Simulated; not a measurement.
Sb$_{2}$Mo:
```xyz
6
Lattice="1.6883 -6.3992 0.0000 1.6883 6.3992 0.0000 0.0000 0.0000 5.8939" Properties=species:S:1:pos:R:3 pbc="T T T"
Mo     1.6883    -5.1392     2.9393
Mo     1.6883     5.1392     5.8862
Sb     1.6883    -0.7801     2.1250
Sb     1.6883     0.7801     5.0719
Sb     1.6883     2.6839     1.2717
Sb     1.6883    -2.6839     4.2186
```

Relaxed with PBEsol. Special points in fractions of this cell's reciprocal vectors: Γ (0.000, 0.000, 0.000); Y (-0.500, 0.500, 0.000); C0 (-0.267, 0.733, 0.000); Σ0 (0.267, 0.267, 0.000); Z (0.000, 0.000, 0.500); A0 (0.267, 0.267, 0.500); E0 (-0.267, 0.733, 0.500); T (-0.500, 0.500, 0.500); S (0.000, 0.500, 0.000); R (0.000, 0.500, 0.500).

Problem. List the band energies nearest the Fermi level at these points for the unnamed program at the PBEsol level (PAW).

Solution. In eV from the Fermi level; about four levels below and three above (degenerate sets whole), none deeper than 8.9 eV; points with the same levels are listed once.

```csv
k,below,above
Γ,-1.02 -1.02 -1.01 -0.36,0.14 0.24 1.65
Y,-1.21 -0.32 -0.14 -0.08,0.02 0.56 0.65
C0,-2.52 -1.69 -1.30 -0.11,1.10 1.23 1.41
Z,-0.70 -0.70 -0.10 -0.10,0.28 0.28 2.79 2.79
A0,-2.01 -2.01 -0.91 -0.91,1.27 1.27 1.62 1.62
T,-1.40 -1.40 -0.53 -0.53,0.26 0.26 2.25 2.25
S,-2.38 -2.24 -0.95 -0.13,0.65 1.31 1.52
R,-1.93 -1.93 -0.75 -0.75,0.97 0.97 1.73 1.73
```

Space group Cmc2_1. The start of the workflow was typed in or built on a structure type; neither database checked (COD, Materials Project) lists it. Whether it is the stable phase at ambient conditions was not checked. The PBEsol relaxation kept the symmetry of its start; whether a distortion lowers the energy is not shown. The run is not spin-polarised. The volume moved by -18 % from the start of the relaxation. Spin–orbit coupling is left out wherever it is not named.

Potentials: the earlier of the program's two PAW sets. The files were generated under PBE; for other functionals the program regenerates the frozen cores, and for LDA and PBEsol the local potential too.
